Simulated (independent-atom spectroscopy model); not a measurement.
## SmRu₂: photoelectron survey

Material: SmRu₂, density 10.82 g/cm³ (from a cell in the Crystallography Open Database). Peak areas are calculated for a homogeneous solid (computed cross sections, dipole angular factors, TPP-2M paths, tabulated binding energies of the elements, no chemical shifts). The TPP-2M gap parameter is set to 0, which shortens the paths if the solid is an insulator. Listed are full shells bound by more than 14 eV, with kinetic energy above 150 eV and area above 1 % of the strongest (a doublet is listed only if both partners pass the cuts on binding and kinetic energy, and then whole if its stronger partner passes 1 %); Auger lines and the 2s levels of N, O and F are left out, and shallow levels are bands in real solids.

Input settings:

```yaml
task: "xps"
elements: ["Sm", "Ru"]
counts: [1, 2]
density: 10.82   # g/cm^3
photon_energy: 1253.6   # eV
source_analyser_angle: 54.7   # deg
valence_electrons: 25
tpp_gap_parameter: 0.0   # eV
```

Conditions: photon energy 1253.6 eV, 54.7° between source and analyser.

```tsv
binding energy (eV)	assignment	relative intensity
21.3	Sm 5p	5.0
37.4	Sm 5s	1.7
43.2	Ru 4p3/2	14.4
46.3	Ru 4p1/2	7.4
75.0	Ru 4s	6.8
129.0	Sm 4d	61.5
247.4	Sm 4p3/2	20.4
265.6	Sm 4p1/2	9.1
280.0	Ru 3d5/2	100.0
284.2	Ru 3d3/2	68.6
347.2	Sm 4s	7.5
461.5	Ru 3p3/2	67.4
483.3	Ru 3p1/2	32.9
586.1	Ru 3s	22.1
```
